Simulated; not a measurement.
Consider the following.

hypothetical Ga (space group Fmmm)

```yaml
crystal:
  lattice:
    - [0.00000, 2.51581, 5.18369]
    - [1.39369, 0.00000, 5.18369]
    - [1.39369, 2.51581, 0.00000]
  atoms:
    - { symbol: Ga, position: [0.87110, 0.87110, 0.12890] }
    - { symbol: Ga, position: [0.12890, 0.12890, 0.87110] }
```

Scan: atom 1 (Ga, nearest neighbour Ga at 2.673 Å; its periodic images, 2.787 Å or more away, move with it) is displaced along Cartesian [111], direction (0.577, 0.577, 0.577) in Cartesian axes, by s. The other atoms stay.

These are PBE-D3(BJ) (plane waves to 420 eV, PAW, scalar-relativistic) values and carry that method's errors. k mesh 16×16×16 (Γ-centred), Fermi-Dirac smearing 0.05 eV. E stands for the smeared free energy. With partly filled bands, energies and forces of such displacements shift with the k mesh and the smearing. Ga was placed on the black-P prototype; in this space group it isn't among the measured cells at hand, so it is a hypothetical phase, unless it forms under other conditions. Ga was relaxed with its symmetry unable to fall. The relaxation of Ga began in Cmce and ended in this group. ΔE is measured from the undisplaced structure.

The scan covers s from -0.270 to 0.270 Å in 11 points.

Problem. Is the energy the same for displacements of ±0.270 Å, and if not, which side lies higher?

Solution. Not even: the negative side lies higher at ±0.270 Å. With its periodic images moving along, the atom's site symmetry in this cell is mm2.

Problem. What is the force constant k = d²E/ds² of this move at s = 0?

Solution. 1.50 eV/Å².

(For displaced atoms, the force is minus the slope of the energy, and its curvature is a force constant, which sets phonon frequencies.)
